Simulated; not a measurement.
NiRhN2:
```
CELL_PARAMETERS angstrom
      1.47991     0.85443     5.83878
     -1.47991     0.85443     5.83878
      0.00000    -1.70886     5.83878
ATOMIC_POSITIONS crystal
  Rh 0.50000 0.50000 0.50000
  Ni 0.00000 0.00000 0.00000
  N  0.89853 0.89853 0.89853
  N  0.10147 0.10147 0.10147
```

Relaxed with PBE. Special points in fractions of this cell's reciprocal vectors: Γ (0.000, 0.000, 0.000); T (0.500, 0.500, 0.500); H2 (0.819, 0.181, 0.500); H0 (0.500, -0.181, 0.181); L (0.500, 0.000, 0.000); S0 (0.340, -0.340, 0.000); S2 (0.660, 0.000, 0.340); F (0.500, 0.000, 0.500).

Q: List the band energies nearest the Fermi level at these points for DFT-PBE with PAW potentials.

A: In eV from the Fermi level; about four levels below and three above (degenerate sets whole), none deeper than 8.9 eV; … stands for higher levels left out; points with the same levels are listed once.

```json
[
 {"k": "Γ", "below": "-1.15 -1.15 -0.71 -0.71", "above": "4.08 4.08 …"},
 {"k": "T", "below": "-2.22 -2.22 -1.17 -1.17 -0.28", "above": "0.60 0.60 3.51 3.51"},
 {"k": "H2", "below": "-1.20 -1.09 -0.92 -0.56", "above": "0.06 0.94 3.10"},
 {"k": "L", "below": "-0.66 -0.43 -0.14 -0.06", "above": "0.57 3.23 3.47"},
 {"k": "S0", "below": "-1.25 -1.11 -0.74 -0.72", "above": "0.16 0.90 3.16"},
 {"k": "F", "below": "-1.35 -1.03 -0.42 -0.04", "above": "0.67 3.64 3.90"}
]
```

Space group R-3m. The start of the workflow was typed in or built on a structure type; neither database checked (COD, Materials Project) lists it. Whether it is the stable phase at ambient conditions was not checked. Symmetry was held in the PBE relaxation; whether a distortion lowers the energy is not shown. The workflow began spin-polarised and lost its moments. Its formation energy is positive at this level, so the cell may be metastable or incomplete. Spin–orbit coupling is left out wherever it is not named.

Potentials: the earlier of the program's two PAW sets.
